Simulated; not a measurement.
InP:
```xyz
2
Lattice="0.0000 2.9393 2.9393 2.9393 0.0000 2.9393 2.9393 2.9393 0.0000" Properties=species:S:1:pos:R:3 pbc="T T T"
In     0.0000     0.0000     0.0000
P      4.4090     4.4090     4.4090
```

Relaxed with PBEsol.

Problem. Give the optical modes at the zone centre with their infrared activity from DFPT, the unnamed program at the PBEsol level (PAW).

Solution. Transverse frequencies, without the LO–TO term; a row sums one degenerate level.

```csv
ω (cm⁻¹),degeneracy,IR ((D/Å)²/amu),activity,symmetry
296,3,18.01,IR,T2
```

Space group F-43m (zinc blende). The PBEsol relaxation kept the symmetry of its start; of distortions, only those at the zone centre were tested.

Potentials: the earlier of the program's two PAW sets. The files were generated under PBE; for other functionals the program regenerates the frozen cores, and for LDA and PBEsol the local potential too.
